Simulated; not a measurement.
Polymorphs of MnPd, each relaxed with PBE in a plane-wave PAW code:

A: CsCl type (Pm-3m)
a = b = c = 3.107 Å, α = β = γ = 90.00°

```json
[
 {"atom": "Pd", "site": "1b", "symmetry": "m-3m", "x": "0.5000", "y": "0.5000", "z": "0.5000"},
 {"atom": "Mn", "site": "1a", "symmetry": "m-3m", "x": "0.0000", "y": "0.0000", "z": "0.0000"}
]
```

B: L1₀ or tetragonal B2 (P4/mmm)
a = 2.8094 Å, b = 2.8094 Å, c = 3.7030 Å, α = 90.00°, β = 90.00°, γ = 90.00°

```
atom  site  symmetry       x       y       z
----  ----  --------  ------  ------  ------
Mn      1a     4/mmm  0.0000  0.0000  0.0000
Pd      1d     4/mmm  0.5000  0.5000  0.5000
```

**Question.** Order them by energy per atom at 0 K (lowest first) at the level PBE.

**Answer.** B (+0 meV/atom), A (+104 meV/atom)

Spin orders computed, not proven ground states: A antiferromagnetic; B antiferromagnetic. Standing as an ambient phase not checked: A; B. All cells were relaxed under the symmetry of their starts (and spin orders); stability against distortions was not tested throughout. Spin–orbit coupling is left out wherever it is not named.

Energies hold the estimated change up to a 700 eV cutoff; steps of a few meV lie near the error of the meshes.

Potentials: the later of the program's two PAW sets.
